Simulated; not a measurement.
With LDA in a plane-wave PAW code, ZnS in the 6H polytype structure (P6_3mc) relaxes to a = 3.743 Å, c = 18.375 Å. Zn on 2b has 4 nearest neighbours from 2.29 Å (tetrahedral); Zn on 2b has 4 nearest neighbours from 2.29 Å (tetrahedral); Zn on 2a has 4 nearest neighbours from 2.29 Å (tetrahedral); S on 2b has 4 nearest neighbours from 2.29 Å (tetrahedral). Its formation energy from the elements is -0.84 eV/atom, with no fitted shifts.

The Kohn–Sham gap is 2.15 eV (direct). The valence maximum lies at Γ and the conduction minimum at Γ. Electrons at the band edge weigh 0.17 mₑ (isotropic).

The bulk modulus is 86.3 GPa. The relaxed-ion elastic constants in GPa are C11 = 139, C12 = 66.8, C13 = 51.6, C33 = 159, C44 = 31.8. The elastic constants imply a Debye temperature near 367 K. Perturbation theory gives ε∞ = 6.15 (xx = yy), 6.20 (zz). Letting the ions move raises it to ε0 = 8.71 (xx = yy), 8.87 (zz). Born charges are Zn +1.88 to +1.91, S -1.89 e. The phonon dispersion is stable (no imaginary branch). Without the LO–TO term the highest mode at Γ lies at 348 cm^-1.

The workflow started from a Materials Project entry (that database holds measured and hypothetical structures alike). Its sites differ from those of the usual phase in this space group: another stacking or structure type. The LDA relaxation kept the symmetry of its start. The references are the lowest solids computed at this level, not always the standard phases.

Potentials: the later of the program's two PAW sets.
